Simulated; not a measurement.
MgS (zinc blende, F-43m) at seven volumes, DFT-PBEsol with PAW potentials, scaled uniformly. One row is withheld.

```json
[
 {"V (Å³/atom)": "20.535", "P (GPa)": "6.59", "gap on the k-mesh (eV)": "3.71"},
 {"V (Å³/atom)": "21.212", "P (GPa)": "4.05", "gap on the k-mesh (eV)": "3.63"},
 {"V (Å³/atom)": "21.889", "P (GPa)": "?", "gap on the k-mesh (eV)": "?"},
 {"V (Å³/atom)": "22.566", "P (GPa)": "0.00", "gap on the k-mesh (eV)": "3.32"},
 {"V (Å³/atom)": "23.243", "P (GPa)": "-1.60", "gap on the k-mesh (eV)": "3.18"},
 {"V (Å³/atom)": "23.920", "P (GPa)": "-2.99", "gap on the k-mesh (eV)": "3.04"},
 {"V (Å³/atom)": "24.597", "P (GPa)": "-4.17", "gap on the k-mesh (eV)": "2.92"}
]
```

Q: Fit the shown pressures and predict the withheld one.

A: P = (3/2)B₀(x^(7/2) − x^(5/2))[1 + (3/4)(B′ − 4)(x − 1)] with x = (V₀/V)^(2/3). Least squares on the six rows gives V₀ = 22.567 Å³/atom, B₀ = 57.7 GPa, B′ = 4.06. At V = 21.889, x = 1.0205 and P = 1.87 GPa. The run itself gave 1.87 GPa.

Q: Do the same for the gap.

A: A parabola in y = ln(V/V₀) gives E_g = 3.33 + (-4.6)y + (-3)y² eV; at y = -0.0305 that is 3.46 eV. The run gave 3.47 eV. The gap rises much less between the two smallest volumes than over the other steps, a sign that the band edge moves to another k-point there. The parabola smooths over this kink, so its curvature isn't that of a single band-to-band gap and it shouldn't be extrapolated.

The cell is a constructed one: a structure type filled with these elements; the Crystallography Open Database copy checked does not list it. COD files the formula under space group No. 225, so this cell is another polymorph or a model. Its standing as an ambient phase is unchecked. Symmetry was held in the PBEsol relaxation; phonons on a q-mesh show no instability.

Potentials: the later of the program's two PAW sets.
